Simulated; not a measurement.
**Question.** Each is relaxed and computed with PBE in a plane-wave PAW code. Which is the only one with a gap?
A. InP, CsCl type
B. BAs, CsCl type
C. ZrB2, MoSi2 or CaC2 type
D. BP, Pm-3n (B on 6d, P on 6c)

**Answer.** D, BP, Pm-3n (B on 6d, P on 6c). BP: gap 0.63 eV (indirect); ZrB2: metal; InP: metal; BAs: metal. Constructed cells (a structure type filled with these elements, in neither database checked): ZrB2, MoSi2 or CaC2 type; InP, CsCl type. Typed or built starts, not in the databases checked: BP, Pm-3n (B on 6d, P on 6c); BAs, CsCl type. Not the usual ambient phase: BP, Pm-3n (B on 6d, P on 6c); ZrB2, MoSi2 or CaC2 type; InP, CsCl type; BAs, CsCl type. All cells were relaxed under the symmetry of their starts (and spin orders); stability against distortions was not tested throughout. Rows with no word on spin ran without spin polarisation. Spin–orbit coupling is left out wherever it is not named.

Potentials: the earlier of the program's two PAW sets.
